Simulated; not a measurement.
A geometry of BaF2 away from equilibrium: step 3 of the relaxation of a relaxed BaF2 cell, doubled along one cell vector, shaken by Gaussian noise of σ = 0.08 Å a coordinate. These are PBEsol (plane waves to 420 eV, PAW, scalar-relativistic) values and carry that method's errors. Γ-centred k-mesh 7×4×3 on the run's cell (coarser than for final values), Fermi–Dirac smearing 0.05 eV.

```
BaF2
1.0
    3.41367     0.00033     0.00062
    0.00066     6.81635     0.00351
    0.00132     0.00375     7.19660
Ba F
2 4
Direct
  0.45889   0.24167   0.50239
  0.50683   0.74288   0.49942
  0.99038   0.98576   0.67206
  0.95018   0.49355   0.67374
  0.95840   0.00603   0.32524
  0.99061   0.49934   0.33122
```

Q: Give the Cartesian forces on all atoms (eV/Å).

A: 
| atom | Fx | Fy | Fz |
|---|---|---|---|
| Ba1 | -0.05 | 0.08 | -0.02 |
| Ba2 | -0.04 | 0.01 | -0.01 |
| F3 | 0.03 | 0.05 | -0.10 |
| F4 | 0.04 | -0.07 | -0.04 |
| F5 | -0.02 | -0.03 | 0.17 |
| F6 | 0.05 | -0.04 | 0.01 |

Q: What is the pressure?

A: -0.1 GPa, compression positive.

Q: How far above the relaxed end point is this geometry?

A: 0.25 eV/atom; the path ends in P-1 (No. 2) at a tolerance of 0.01 Å, C2/m (No. 12) at 0.1 Å.

No spin polarisation in the result. Without a van der Waals term the distances between weakly bound units are poorly fixed.

The end of the path is a generated cell of BaF2: the first start was made by a random draw of sites in a space group, and the end was not matched to a known phase here, so it may be hypothetical. Known forms of BaF2 include space group No. 225.
